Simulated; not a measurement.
**Question.** Each is relaxed and computed with plane-wave PAW PBEsol. Which is the only metal?
(A) Ga2AsP, R3m (Ga on 3a, Ga on 3a, P on 3a, As on 3a)
(B) GaAs, P6_3mc (Ga on 2b, As on 2b, Ga on 2a, As on 2a)
(C) Ga2BiAs, R3m (Ga on 3a, Ga on 3a, Bi on 3a, As on 3a)
(D) Zn3InGaO6, R3m (Pearson symbol hR11)

**Answer.** C, Ga2BiAs, R3m (Ga on 3a, Ga on 3a, Bi on 3a, As on 3a). Ga2BiAs: metal; Ga2AsP: gap 0.96 eV (direct); GaAs: gap 0.43 eV (direct); Zn3InGaO6: gap 1.00 eV (direct). Not the usual ambient phase: GaAs, P6_3mc (Ga on 2b, As on 2b, Ga on 2a, As on 2a). Standing as an ambient phase not checked: Ga2BiAs, R3m (Ga on 3a, Ga on 3a, Bi on 3a, As on 3a); Ga2AsP, R3m (Ga on 3a, Ga on 3a, P on 3a, As on 3a); Zn3InGaO6, R3m (Pearson symbol hR11). Perhaps ordered models of mixed-site phases: Ga2AsP, R3m (Ga on 3a, Ga on 3a, P on 3a, As on 3a). All cells were relaxed under the symmetry of their starts (and spin orders); stability against distortions was not tested throughout. Spin–orbit coupling is left out wherever it is not named.

Potentials: the later of the program's two PAW sets.
